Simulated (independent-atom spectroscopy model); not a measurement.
Simulated: specular X-ray reflectivity by Parratt recursion with Névot-Croce roughness and Henke factors; no beam divergence or background; θ is the grazing angle of incidence, not 2θ. Photon energy 8047.8 eV (λ = 1.5406 Å).

Q: A film of Sn lies on SiO₂ (density 2.2 g/cm³, roughness 0.63 nm). What thickness, density and surface roughness give this curve?

(θ (°), log₁₀ R): (0.100, -0.03), (0.150, -0.05), (0.200, -0.08), (0.250, -0.12), (0.300, -0.21), (0.350, -0.51), (0.400, -1.53), (0.450, -1.33), (0.500, -1.58), (0.550, -2.53), (0.600, -2.35), (0.650, -2.16), (0.700, -2.53), (0.750, -3.69), (0.800, -3.10), (0.850, -2.86), (0.900, -3.16), (0.950, -4.30), (1.000, -3.95), (1.050, -3.51), (1.100, -3.67), (1.150, -4.45), (1.200, -5.05), (1.250, -4.19), (1.300, -4.18), (1.350, -4.66), (1.400, -5.85), (1.450, -4.93), (1.500, -4.73), (1.550, -4.99), (1.600, -5.68), (1.650, -5.67), (1.700, -5.34), (1.750, -5.42), (1.800, -5.82), (1.850, -6.17), (1.900, -5.96), (1.950, -5.92), (2.000, -6.14), (2.050, -6.48), (2.100, -6.52), (2.150, -6.46), (2.200, -6.58), (2.250, -6.82), (2.300, -6.99), (2.350, -7.01), (2.400, -7.07), (2.450, -7.24), (2.500, -7.42), (2.550, -7.52), (2.600, -7.59), (2.650, -7.72), (2.700, -7.88), (2.750, -8.02), (2.800, -8.12), (2.850, -8.23), (2.900, -8.38), (2.950, -8.52), (3.000, -8.65), (3.050, -8.77)

A: The curve was made with thickness 19.5 nm, density 6.22 g/cm³ and roughness 0.97 nm. In a fit the fringe spacing fixes the thickness, the fringe contrast, and the critical angle where the film's is the higher one, the density, and the decay at high angle the roughness. Three successive clear minima on this grid, from 1.6° to 2.1°, give λ/(2Δsin θ) ≈ 18 nm without a refraction correction.
